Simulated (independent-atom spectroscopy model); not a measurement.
# Electron backscattering and penetration of ZrNbCo₄

Material: ZrNbCo₄, density 8.796 g/cm³ (from a DFT-relaxed cell). Monte Carlo simulation with 6000 electron tracks, free-atom Dirac elastic cross sections and the Joy-Luo stopping power; no straggling, secondaries or channelling.

Beam tilt 30° from the normal.

```csv
beam (keV),backscatter coefficient,mean exit energy / beam energy,depth holding 99 % of tracks (nm),median deposition depth (nm),radius holding 90 % of exits (nm)
7,0.37,0.71,190,54,100
15,0.38,0.72,620,180,370
20,0.38,0.73,1000,300,590
```

Run: 1.1 s of CPU time on 1 thread of Intel(R) Xeon(R) Processor @ 2.60GHz (shared host), peak memory 0.87 GiB.
